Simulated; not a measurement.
CaAlHO₂ in space group P4/mmm (No. 123; Ca on 1d, Al on 1a, O on 2f, H on 1b) at seven volumes, plane-wave PAW r²SCAN, shape and atoms relaxed at each. One row is withheld.

```
V (Å³/atom)  P (GPa)  gap on the k-mesh (eV)
-----------  -------  ----------------------
8.733          17.15                    4.63
9.021          10.55                    4.57
9.309           4.87                    4.47
9.597          -0.01                    4.37
9.885          -4.20                    4.27
10.173         -7.82                    4.17
10.461             ?                       ?
```

### Question
Fit the shown pressures and predict the withheld one.

### Answer
Third-order Birch–Murnaghan: P = (3/2)B₀(x^(7/2) − x^(5/2))[1 + (3/4)(B′ − 4)(x − 1)] with x = (V₀/V)^(2/3). Least squares on the six rows gives V₀ = 9.597 Å³/atom, B₀ = 150.6 GPa, B′ = 3.99. At V = 10.461, x = 0.9442 and P = -10.93 GPa. The run itself gave -10.93 GPa.

### Question
Do the same for the gap.

### Answer
A parabola in y = ln(V/V₀) gives E_g = 4.38 + (-3.3)y + (-5)y² eV; at y = 0.0862 that is 4.05 eV. The run gave 4.07 eV.

The start of the workflow was typed in or built on a structure type; neither database checked (COD, Materials Project) lists it. Its standing as an ambient phase is unchecked. Symmetry was held in the r²SCAN relaxation; its stability against distortions is not shown here.

Potentials: the earlier of the program's two PAW sets. The files were generated under PBE; for other functionals the program regenerates the frozen cores, and for LDA and PBEsol the local potential too.
